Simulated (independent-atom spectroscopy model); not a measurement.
**Data sheet for CuBiPbS₃ from an independent-atom model**

Density 7.006 g/cm³ (from a DFT-relaxed cell); formula mass 576 g/mol; mass fractions Cu 11.0 %, Bi 36.3 %, Pb 36.0 %, S 16.7 %.

**Photoelectron survey.** Peak areas are calculated for a homogeneous solid (computed cross sections, dipole angular factors, TPP-2M paths, tabulated binding energies of the elements, no chemical shifts). The TPP-2M gap parameter is set to 0, which shortens the paths if the solid is an insulator. Listed are full shells bound by more than 14 eV, with kinetic energy above 150 eV and area above 1 % of the strongest (a doublet is listed only if both partners pass the cuts on binding and kinetic energy, and then whole if its stronger partner passes 1 %); Auger lines and the 2s levels of N, O and F are left out, and shallow levels are bands in real solids.

Conditions: photon energy 1486.7 eV, 60° between source and analyser.

| binding energy (eV) | assignment | relative intensity |
| --- | --- | --- |
| 18.1 | Pb 5d5/2 | 12.6 |
| 20.7 | Pb 5d3/2 | 8.9 |
| 23.8 | Bi 5d5/2 | 14.0 |
| 26.9 | Bi 5d3/2 | 9.8 |
| 75.1 | Cu 3p3/2 | 12.8 |
| 77.3 | Cu 3p1/2 | 6.6 |
| 83.3 | Pb 5p3/2 | 10.4 |
| 92.6 | Bi 5p3/2 | 11.0 |
| 106.4 | Pb 5p1/2 | 4.1 |
| 119.0 | Bi 5p1/2 | 4.2 |
| 122.5 | Cu 3s | 7.5 |
| 136.9 | Pb 4f7/2 | 92.8 |
| 141.7 | Pb 4f5/2 | 72.7 |
| 147.0 | Pb 5s | 4.2 |
| 157.0 | Bi 4f7/2 | 100.0 |
| 159.3 | Bi 5s | 4.3 |
| 162.3 | Bi 4f5/2 | 78.3 |
| 162.5 | S 2p3/2 | 24.1 |
| 163.6 | S 2p1/2 | 12.3 |
| 230.9 | S 2s | 31.9 |
| 412.2 | Pb 4d5/2 | 81.5 |
| 434.3 | Pb 4d3/2 | 54.1 |
| 440.1 | Bi 4d5/2 | 82.4 |
| 464.0 | Bi 4d3/2 | 54.5 |
| 643.5 | Pb 4p3/2 | 33.7 |
| 678.8 | Bi 4p3/2 | 33.4 |
| 761.9 | Pb 4p1/2 | 10.0 |
| 805.2 | Bi 4p1/2 | 9.5 |
| 891.8 | Pb 4s | 8.4 |
| 932.7 | Cu 2p3/2 | 64.9 |
| 939.0 | Bi 4s | 8.0 |
| 952.3 | Cu 2p1/2 | 32.6 |
| 1096.7 | Cu 2s | 17.8 |

**Photon attenuation.** Calculated by the mixture rule from the Elam, Ravel and Sieber tables (narrow beam).

```tsv
hν (keV)	μ/ρ (cm²/g)	half-value layer (mm)	photo (%)	coherent (%)	incoherent (%)
5	617.0	0.00160	98.9	1.1	0.0
10	128.6	0.00770	96.9	3.0	0.0
19.7	71.07	0.0139	97.3	2.6	0.1
25.8	35.30	0.0280	96.0	3.7	0.3
40	11.29	0.0876	92.8	6.3	0.9
59.54	4.027	0.246	87.8	9.5	2.7
122.1	2.532	0.391	91.2	4.6	4.2
200	0.7732	1.28	81.2	6.2	12.5
511	0.1380	7.17	42.2	6.1	51.7
```

**Electron-excited X-ray lines.** Simulated for a thin foil from relativistic binary-encounter-Bethe cross sections with tabulated yields, Coster-Kronig feeding and branching; no absorption or detector response. Only a fixed set of main lines is modelled (Kα, Kβ; from Sc Lℓ, Lη, Lα, Lβ1-4,6,15, Lγ1-3; from Gd Mα and Mβ, which are rough), and Siegbahn partners within 80 eV are merged at their weighted mean. Lines under 0.5 % are left out.

Conditions: 80 keV beam, spectrum up to 20 keV.

```csv
energy (keV),assignment,relative intensity
0.811,Cu Lℓ,2.3
0.831,Cu Lη,0.55
0.930,"Cu Lα1,2",37.4
0.949,Cu Lβ1,9.6
1.022,"Cu Lβ3,4",1.9
2.307,"S Kα1,2",100.0
2.347,"Pb Mα1,2",57.4
2.422,"Bi Mα1,2",57.9
2.444,Pb Mβ,29.6
2.464,"S Kβ1,3",6.2
2.525,Bi Mβ,29.4
8.041,"Cu Kα1,2",29.1
8.905,"Cu Kβ1,3",3.9
9.184,Pb Lℓ,1.5
9.419,Bi Lℓ,1.4
10.450,Pb Lα2,2.8
10.551,Pb Lα1,24.8
10.731,Bi Lα2,2.8
10.839,Bi Lα1,24.3
12.307,Pb Lβ4,1.2
12.614,Pb Lβ1,9.2
12.620,"Pb Lβ2,15",5.3
12.691,Bi Lβ4,1.2
12.794,Pb Lβ3,1.3
12.976,"Bi Lβ2,15",5.2
13.024,Bi Lβ1,8.9
13.211,Bi Lβ3,1.2
14.765,Pb Lγ1,1.9
15.248,Bi Lγ1,1.8
```

**Core-loss edges.** Calculated core-loss signals from Born partial cross sections, each subshell integrated from its own tabulated edge; fine structure, white lines and giant resonances are missing. Listed are K, p, d and f edges from 35 to 3200 eV; where a pair is split by more than 0.35 of the window only the lower edge is given, and overlap of windows is ignored.

Conditions: 200 keV beam, collection semi-angle 10 mrad, window 200 eV.

```
edge (eV)  assignment  relative intensity  cross section (b)
       75     Cu M2,3                19.3              32800
       83     Pb O2,3                20.4              34700
       93     Bi O2,3                16.8              28500
      137     Pb N6,7                26.6              45200
      157     Bi N6,7                23.4              39800
      162      S L2,3               100.0              56700
      412     Pb N4,5                 2.1               3550
      440     Bi N4,5                 2.0               3410
      644       Pb N3                0.47                801
      679       Bi N3                0.43                728
      933     Cu L2,3                 1.2               2060
     2472         S K               0.070               39.6
     2484       Pb M5               0.090                153
     2580       Bi M5               0.082                140
```
